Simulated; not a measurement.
**GeSeBr: settings compared**

The command:

```bash
dft run input.yaml --threads 1 --pin off --max-ram 2560MiB --backend cpu --events-out ev --progress --plain --runs-dir out
```

input.yaml:

```yaml
crystal:
  lattice:
    - [3.988375, 0.0, 0.0]
    - [0.0, 3.988375, 0.0]
    - [0.0, 0.0, 8.691502]
  atoms:
    - { symbol: Ge, position: [0.0, 0.5, 0.632] }
    - { symbol: Ge, position: [0.5, 0.0, 0.368] }
    - { symbol: Se, position: [0.0, 0.0, 0.0] }
    - { symbol: Se, position: [0.5, 0.5, 0.0] }
    - { symbol: Br, position: [0.0, 0.5, 0.2888] }
    - { symbol: Br, position: [0.5, 0.0, 0.7112] }
  symmetry: { tolerance: 0.0003 }
kpoints:
  mp_grid: { grid: [5, 5, 2], shift: [0, 0, 0] }
magnetization:
  spin_polarized: false
scf:
  occupations: { method: fermi_dirac }
hamiltonian:
  pseudopotentials: { kind: paw }
  xc: pbe
total_charge: 1
basis:
  ecutwfc: 420
output:
  forces: true
  stress: true
  eigenvalues: true
```

Origin of the cell: a known structure type with other elements, at an estimated volume, so it need not be a known compound.

The smearing width isn't typed, so it takes its default of 0.1 eV.

Output of this run (shortened):

```
SCF iter   1: F=—  HF=-25102.312986 eV  Δρ=4.14e-2  dr2=5.77e0
SCF iter   2: F=—  HF=-25101.115128 eV  Δρ=1.87e-2  dr2=3.39e-1  defer=1
SCF iter   3: F=—  HF=-25100.949541 eV  Δρ=1.01e-2  dr2=1.14e-1
SCF iter   4: F=—  HF=-25100.888296 eV  Δρ=1.66e-3  dr2=1.49e-2
SCF iter   5: F=—  HF=-25100.885621 eV  Δρ=1.10e-3  dr2=3.65e-3
SCF iter   6: F=—  HF=-25100.885319 eV  Δρ=3.88e-4  dr2=3.91e-4
SCF iter   7: F=—  HF=-25100.885321 eV  Δρ=1.65e-4  dr2=9.93e-5
SCF iter   8: F=—  HF=-25100.885332 eV  Δρ=7.37e-5  dr2=3.17e-5
SCF iter   9: F=—  HF=-25100.885333 eV  Δρ=3.87e-5  dr2=1.01e-5
SCF iter  10: F=—  HF=-25100.885333 eV  Δρ=8.21e-6  dr2=5.15e-7
SCF iter  11: F=-25100.885333 eV  HF=-25100.885333 eV  Δρ=1.25e-6  dr2=1.07e-8
SCF 1 converged in 11 iterations: F = -25100.885333 eV  dr2 = 1.07e-8
SCF converged after 11 iterations
Free energy (F): -25100.885333 eV
Harris-Foulkes:  -25100.885333 eV  (|F-HF|=6.49e-9)
Internal energy: -25100.792097 eV  (E = F + TS)
E sigma→0 (E₀):  -25100.838715 eV
Entropy (-TS):   -0.093236 eV (-15.539 meV/atom)
Fermi energy:    8.683281 eV
--- Per-component energies (eV) ---
  E_band       = -1065.538891
  E_kinetic    = 700.366202
  E_local      = -10261.577140  (includes V_loc(G=0)·N_el)
  E_nonlocal   = -224.910519
  E_hartree    = 4711.809989
  E_xc         = -872.725501
  E_vxc        = -511.957862  (∫ρ·V_xc dr)
  E_paw        = -12344.751963  (= ΣΔE_a)
  E_vpaw       = -191.076113  (= ΣTr[D̂ρ^β])
  E_aug_tail   = -0.000668  (compensation charges beyond the density's cutoff)
  E_ewald      = -6809.002497
  E_smearing   = -0.093236  (= −TS)
  E_deformation_potential = 13.429276  (in the stress; not in F)
  Σ components = -25100.885333   (vs F -25100.885333, Δ=0.00e0)
--- Forces (eV/Å), atoms counted from 1 ---
  atom   1  Ge     0.000000     0.000000     0.304209
  atom   2  Ge     0.000000     0.000000    -0.304209
  atom   3  Se     0.000000     0.000000     0.000000
  atom   4  Se     0.000000     0.000000     0.000000
  atom   5  Br     0.000000     0.000000     1.462504
  atom   6  Br     0.000000     0.000000    -1.462504
  max |Σ_I F_I| component: 0.00e0 eV/Å
--- Stress (GPa, compression-positive) ---
        0.682304       0.000000       0.000000
        0.000000       0.682304       0.000000
        0.000000       0.000000       4.696244
  P = ⅓ Tr σ = 2.0203 GPa (20.203 kbar)
```

The same input was run again with these changes:

1. `kpoints.mp_grid.grid` [5, 5, 2] → [2, 2, 1]
2. `scf.mixing.preconditioner` default → resta; `accuracy` default → medium
3. `hamiltonian.pseudopotentials` { kind: paw } → { kind: nc }; `magnetization` { spin_polarized: false } → { noncollinear: true, spin_orbit: true }; typed moments: none
4. `scf.lower_state_search` default → "off"; `basis.ecutrho_ratio` default → 12

```
 run            end  SCF iterations  P (GPa)  max force component (eV/Å)  moment (μB)  ΔE(σ→0) (meV/atom)
base      converged              11        –                       1.463            –                   0
   1      converged               9        –                       1.390            –              103.83
   2      converged              10        –                       1.462            –                0.00
   3  input refused               0        –                           –            –                   –
   4      converged              11        –                       1.463            –                0.01
```

Energies are compared only where functional, datasets, charge and starting cell are the same.

Not properties of the system: run 1 (too coarse or loose: `kpoints.mp_grid.grid` = [2, 2, 1]).

Caveats of the base run: charged cell with a uniform background, whose pressure depends on convention; no moments, though an odd count or open d shells may carry them; the k mesh is coarse if the cell is a metal.

Time of the base run: 5.4 s of wall time on 1 CPU thread(s) of a shared host, from the program's own first density.
